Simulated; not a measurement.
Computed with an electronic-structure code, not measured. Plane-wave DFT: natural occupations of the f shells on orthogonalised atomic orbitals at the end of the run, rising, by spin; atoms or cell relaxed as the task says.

```
cell
1.0
     0.0000    4.4976    4.9394
     3.3519    0.0000    4.9394
     3.3519    4.4976    0.0000
B Gd Os
4 2 4
Direct
  0.3109 0.6891 0.3109
  0.6891 0.3109 0.6891
  0.5609 0.9391 0.5609
  0.9391 0.5609 0.9391
  0.0000 0.0000 0.0000
  0.2500 0.2500 0.2500
  0.6384 0.6384 0.3616
  0.3616 0.3616 0.6384
  0.6116 0.6116 0.8884
  0.8884 0.8884 0.6116
```

Starting moments (μB): Gd number 1 7.59, Gd number 2 7.59; others 0.

cell charge: 0 e
spin: collinear
scf start: atoms
lower state search: off
functional: PBEsol
wave cutoff: 420 eV
k mesh: 8, 8, 8
k shift: 0, 0, 0 mesh steps
gaussian smearing: 0.05 eV
task: relax cell and atoms

Question: How are the f shells occupied at the end?

Answer: 

| shell atom | shell element | shell spin | shell occupation 1 (e) | shell occupation 2 (e) | shell occupation 3 (e) | shell occupation 4 (e) | shell occupation 5 (e) | shell occupation 6 (e) | shell occupation 7 (e) |
| --- | --- | --- | --- | --- | --- | --- | --- | --- | --- |
| 5 | Gd | up | 1 | 1 | 1 | 1 | 1 | 1 | 1 |
| 5 | Gd | down | 0.01 | 0.01 | 0.02 | 0.02 | 0.02 | 0.03 | 0.04 |
| 6 | Gd | up | 1 | 1 | 1 | 1 | 1 | 1 | 1 |
| 6 | Gd | down | 0.01 | 0.01 | 0.02 | 0.02 | 0.02 | 0.03 | 0.04 |

Caveats: Gd without a U keeps its half-filled shell, but its 4f levels lie too near the Fermi level; occupations loosely converged; open f or d shells may hold a state above the lowest.

Time and hardware: the PBEsol cell relaxation behind this (10 atoms in its input) took 4.7 min on 8 threads of Arm Neoverse N1, with a peak memory of 1.9 GiB. Command: `dft run input.yaml --threads 8 --pin off --max-ram 14336MiB --backend cpu --events-out ev --progress --plain --runs-dir out`. The host was shared with other jobs. The program was a development build.
